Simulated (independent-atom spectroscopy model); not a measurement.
## Simulated characterisation of HoNiGe₃

Density 8.306 g/cm³ (from a DFT-relaxed cell); formula mass 441 g/mol; mass fractions Ho 37.4 %, Ni 13.3 %, Ge 49.3 %.

**Photoelectron survey.** Peak areas are calculated for a homogeneous solid (computed cross sections, dipole angular factors, TPP-2M paths, tabulated binding energies of the elements, no chemical shifts). The TPP-2M gap parameter is set to 0, which shortens the paths if the solid is an insulator. Listed are full shells bound by more than 14 eV, with kinetic energy above 150 eV and area above 1 % of the strongest (a doublet is listed only if both partners pass the cuts on binding and kinetic energy, and then whole if its stronger partner passes 1 %); Auger lines and the 2s levels of N, O and F are left out, and shallow levels are bands in real solids.

Conditions: photon energy 1486.7 eV, 90° between source and analyser.

```
binding energy (eV)  assignment  relative intensity
               24.1    Ho 5p3/2                 2.7
               29.2    Ge 3d5/2                10.7
               29.8    Ge 3d3/2                 7.4
               30.8    Ho 5p1/2                 1.3
               49.3       Ho 5s                 1.5
               66.2    Ni 3p3/2                 6.7
               68.0    Ni 3p1/2                 3.5
              110.8       Ni 3s                 4.4
              120.8    Ge 3p3/2                32.4
              124.9    Ge 3p1/2                16.8
              160.0       Ho 4d                50.5
              180.1       Ge 3s                17.4
              308.2    Ho 4p3/2                17.6
              343.5    Ho 4p1/2                 7.7
              432.4       Ho 4s                 6.6
              852.7    Ni 2p3/2                35.6
              870.0    Ni 2p1/2                18.0
             1008.6       Ni 2s                11.9
             1217.0    Ge 2p3/2               100.0
             1248.1    Ge 2p1/2                47.8
```

**Electron mean free paths.** Calculated: TPP-2M for λ, Dirac partial waves of free atoms for elastic scattering, and the effective attenuation length L = λ(1 − 0.738 ω), ω being the single-scattering albedo. The TPP-2M gap parameter is set to 0, which shortens the paths if the solid is an insulator. Both formulas are extrapolated above 2 keV.

TPP-2M valence count per formula unit: 31; free-electron plasmon energy 22.0 eV.

```
energy (eV)  inelastic λ (nm)  elastic (nm)  transport (nm)  albedo  attenuation length (nm)
        100             0.480         0.314            1.09   0.306                    0.372
        226             0.660         0.421            1.27   0.343                    0.493
        500              1.08         0.613            2.10   0.339                    0.807
       1140              1.95         0.949            5.01   0.281                     1.55
       1200              2.03         0.977            5.33   0.276                     1.62
       1400              2.28          1.06            6.42   0.262                     1.84
       2000              3.02          1.30            10.1   0.229                     2.51
       5000              6.33          2.24            36.7   0.147                     5.64
```

**Electron-excited X-ray lines.** Calculated thin-foil intensities (RBEB ionisation, xraylib yields and rates) for an ideal detector. Only a fixed set of main lines is modelled (Kα, Kβ; from Sc Lℓ, Lη, Lα, Lβ1-4,6,15, Lγ1-3; from Gd Mα and Mβ, which are rough), and Siegbahn partners within 80 eV are merged at their weighted mean. Lines under 0.5 % are left out.

Conditions: 120 keV beam, spectrum up to 20 keV.

```tsv
energy (keV)	assignment	relative intensity
0.743	Ni Lℓ	2.3
0.760	Ni Lη	0.57
0.851	Ni Lα1,2	30.4
0.868	Ni Lβ1	8.4
0.940	Ni Lβ3,4	1.6
1.037	Ge Lℓ	4.9
1.068	Ge Lη	1.9
1.188	Ge Lα1,2	100.0
1.219	Ge Lβ1	42.3
1.291	Ge Lβ3,4	5.5
1.348	Ho Mα1,2	36.1
1.388	Ho Mβ	12.8
5.943	Ho Lℓ	1.2
6.716	Ho Lα1,2	29.2
7.471	Ho Lβ4	2.4
7.472	Ni Kα1,2	29.7
7.526	Ho Lβ1	12.8
7.653	Ho Lβ3	3.4
7.910	Ho Lβ2,15	5.0
8.265	Ni Kβ1,3	4.0
8.757	Ho Lγ1	2.3
9.072	Ho Lγ2,3	1.4
9.876	Ge Kα1,2	75.1
10.980	Ge Kβ1,3	10.8
```
